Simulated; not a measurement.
## Reading a calculation: AcBi in the zincblende structure

The computed numbers are results of r²SCAN, scalar-relativistic (no spin polarisation) in a plane-wave PAW code at 600 eV, 6×6×6 k-mesh, Gaussian smearing of 0.05 eV; PAW files: the program's generated set soft_2.

The start was a prototype's sites filled with these elements, not a measured cell.

The relaxed structure (symmetry read at 0.01 Å). Symmetry: F-43m, No. 216, cubic system. Conventional cell: a = 7.637 Å, b = 7.637 Å, c = 7.637 Å, α = 90.00°, β = 90.00°, γ = 90.00°. Ac (site symmetry -43m) is surrounded by 4 Bi at 3.31 Å. Bi (site symmetry -43m) has 4 Ac at 3.31 Å as nearest neighbours. (Neighbours are counted to 15 % beyond the shortest distance.)

Task: Should it be a metal or an insulator?

Result: Formal charges Ac³⁺, Bi³⁻ balance and leave closed shells on every ion, so a band insulator is expected, and the gap is 1.30 eV.

Task: What kind of gap is it?

Result: It is indirect: 1.30 eV, against 1.54 eV for the smallest direct gap. Within 0.6 eV of the edges the projected states are 68 % Bi 6p at the top of the valence band and 85 % Ac 6d at the bottom of the conduction band. Spin–orbit coupling, left out here, shifts 6p levels by as much as this gap and could close it. The valence edge mixes anion p with metal states, so the bond is partly covalent and the gap isn't a plain transfer from Bi to Ac.

Task: How ionic is it?

Result: Bader charges against formal ones: Ac +1.73 (+3), Bi −1.73 (−3). The cations give up 58 % of the formal charge; Bader charges stay under formal ones because the anions' density reaches into the cations' basins, the more so the higher the formal charge and the softer the anion.

Task: How stiff is it, in energy terms?

Result: B0·V0 = 29.3 GPa × 55.68 Å³ = 10.20 eV/atom sets the scale: near the minimum ΔE ≈ ½ B0 V0 x², with x = V/V0 − 1, and a pressure of 0.29 GPa squeezes the volume by about 1 %. At the ends of the curve: x = −4.0 % predicts 8.2 meV/atom and the run gives 8.7; x = +7.0 % predicts 25.0 meV/atom and the run gives 22.3. The lopsidedness is anharmonic: atoms resist being pushed together more than being pulled apart.

Task: Which Debye temperature follows from the elastic moduli?

Result: K = 29 GPa and G = 2.2 GPa (Hill). With a density of 6.501 g/cm³ (mean mass 218.0 u, 55.68 Å³/atom), K = 29.36 and G = 2.23 GPa from the unrounded constants, v_l = √((K + 4G/3)/ρ) = 2230 m/s and v_t = √(G/ρ) = 590 m/s. The mean [(1/v_l³ + 2/v_t³)/3]^(−1/3) is 670 m/s, and θ_D = (ħ/k_B)(6π²/V)^(1/3) v_m ≈ 52 K, with V the volume an atom.

All results together:

| Quantity | Value |
| --- | --- |
| Volume | 55.68 Å³/atom |
| Band gap | 1.30 eV |
| Smallest direct gap | 1.54 eV |
| Bader charges | Ac 1.73; Bi -1.73 e |
| f electrons (orthogonalised atomic orbitals) | Ac 0.28 |
| Formation energy from the elements (0 K, uncorrected) | -0.77 eV/atom |
| Bulk modulus (Birch–Murnaghan) | 29 GPa |
| Pressure derivative B0′ | 4.1 |
| Shear modulus (Hill) | 2.2 GPa |
| Young's modulus | 6.5 GPa |
| Poisson's ratio | 0.46 |
| Elastically stable | barely (least eigenvalue 2.0 GPa), so the shear moduli are uncertain |

Semilocal functionals underestimate band gaps, commonly by a third or more. No spin–orbit coupling, a notable omission for heavy elements.

Wall-clock times with 2 atoms in the input, where recorded: r2SCAN single point (6 runs), 12 to 54 s each; r2SCAN elastic-constant run, 4.1 min. They ran on 2 threads (processor not recorded). Each time covers all that its run computed. The program was a development build.
